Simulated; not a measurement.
## Data sheet: Ta (DFT)

Ta:
```cif
data_Ta2
_chemical_formula_sum 'Ta2'
_space_group_name_H-M_alt 'P63/mmc'
_space_group_IT_number 194
_space_group_name_Hall '-P 6c 2c'
_cell_length_a 2.86856
_cell_length_b 2.86856
_cell_length_c 5.08334
_cell_angle_alpha 90.000
_cell_angle_beta 90.000
_cell_angle_gamma 120.000
loop_
_atom_site_label
_atom_site_type_symbol
_atom_site_symmetry_multiplicity
_atom_site_Wyckoff_symbol
_atom_site_fract_x
_atom_site_fract_y
_atom_site_fract_z
_atom_site_occupancy
Ta1 Ta 2 d 0.66667 0.33333 0.25000 1
```

Space group P6_3/mmc (No. 194), hcp (Mg type); conventional cell a = b = 2.869 Å, c = 5.083 Å, α = β = 90.00°, γ = 120.00°.

Method: PBEsol in a plane-wave PAW code. The cell and atoms are relaxed at this level. Other levels are named where they apply.

Cell and energy:

| Quantity | Result |
|---|---|
| Volume per atom | 18.11 Å³ |
| Density | 16.59 g/cm³ |

Electronic structure:

| Item | Value |
|---|---|
| Electronic character | metallic (no gap) |
| Density of states at the Fermi level | 1.3 states/eV per atom (mean over ±0.08 eV) |
| Gap with spin–orbit coupling | none (metallic) |

Mechanics:

| Item | Result |
|---|---|
| Bulk modulus (Birch–Murnaghan fit) | 199 GPa |
| Pressure derivative B′ | 3.7 |

Phonons:

| Property | Value |
|---|---|
| Highest zone-centre frequency | 192 cm^-1 |
| Zone-centre stability | unstable, softest mode 62i cm⁻¹ |

The start of the workflow was typed in or built on a structure type; the Crystallography Open Database copy checked does not list it. It is not the phase usual at ambient conditions (space group No. 229). Symmetry was held in the PBEsol relaxation. The run is not spin-polarised. As this level gives no gap, phonon frequencies hold no LO–TO term and depend on the k-mesh and smearing (Fermi–Dirac, 0.1 eV here). Axis ratios of metals converge slowly with the k-mesh, so a and c are less sure than the volume. On the denser mesh and wider smearing of the elastic run this cell carries a stress of 0.5 GPa. Spin–orbit coupling is left out wherever it is not named.

Potentials: the earlier of the program's two PAW sets. The files were generated under PBE; for other functionals the program regenerates the frozen cores, and for LDA and PBEsol the local potential too.
